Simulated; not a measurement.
Q: TaN in space group P-62m (No. 189; Ta on 1a, Ta on 2d, N on 3f) is relaxed with PBEsol (plane waves, PAW). What lattice parameters of the conventional cell result?

A: a = 5.180 Å, c = 2.894 Å.

Q: Give the free coordinates with the occupied sites.

A: In one choice of origin and axes:

```csv
atom,site,symmetry,x,y,z
Ta,1a,-62m,0.0000,0.0000,0.0000
Ta,2d,-6..,0.3333,0.6667,0.5000
N,3f,m2m,0.0000,0.3933,0.0000
```

Q: Is it a metal or does it have a gap at this level?

A: No gap at this level.

The PBEsol relaxation kept the symmetry of its start. No spin polarisation was allowed. Scalar-relativistic: spin–orbit coupling is off unless named, which matters more the heavier the elements.

Potentials: the earlier of the program's two PAW sets. The files were generated under PBE; for other functionals the program regenerates the frozen cores, and for LDA and PBEsol the local potential too.
